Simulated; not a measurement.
HgO in space group P3_121 (No. 152; Hg on 3b, O on 3a) at seven volumes, PBE in a plane-wave PAW code, shape and atoms relaxed at each. One row is withheld.

| V (Å³/atom) | P (GPa) | gap on the k-mesh (eV) |
|---|---|---|
| 17.184 | ? | ? |
| 17.751 | 1.20 | 1.52 |
| 18.317 | 0.50 | 1.58 |
| 18.884 | 0.00 | 1.62 |
| 19.450 | -0.38 | 1.67 |
| 20.017 | -0.67 | 1.71 |
| 20.583 | -0.88 | 1.75 |

Q: Fit the shown pressures and predict the withheld one.

A: P = (3/2)B₀(x^(7/2) − x^(5/2))[1 + (3/4)(B′ − 4)(x − 1)] with x = (V₀/V)^(2/3). Least squares on the six rows gives V₀ = 18.882 Å³/atom, B₀ = 14.9 GPa, B′ = 8.59. At V = 17.184, x = 1.0648 and P = 2.07 GPa. The run itself gave 2.14 GPa.

Q: Do the same for the gap.

A: A parabola in y = ln(V/V₀) gives E_g = 1.62 + (1.6)y + (-1)y² eV; at y = -0.0942 that is 1.46 eV. The run gave 1.44 eV.

The workflow started from a Materials Project entry (that database holds measured and hypothetical structures alike); the Crystallography Open Database copy checked does not list it. COD files the formula under space group No. 44, 62, so this cell is another polymorph or a model. Its standing as an ambient phase is unchecked. Symmetry was held in the PBE relaxation; its stability against distortions is not shown here. A crystal of weakly bound chains computed without a dispersion correction: the cell and the soft elastic constants depend strongly on that. Spin–orbit coupling is left out wherever it is not named.

Potentials: the later of the program's two PAW sets.
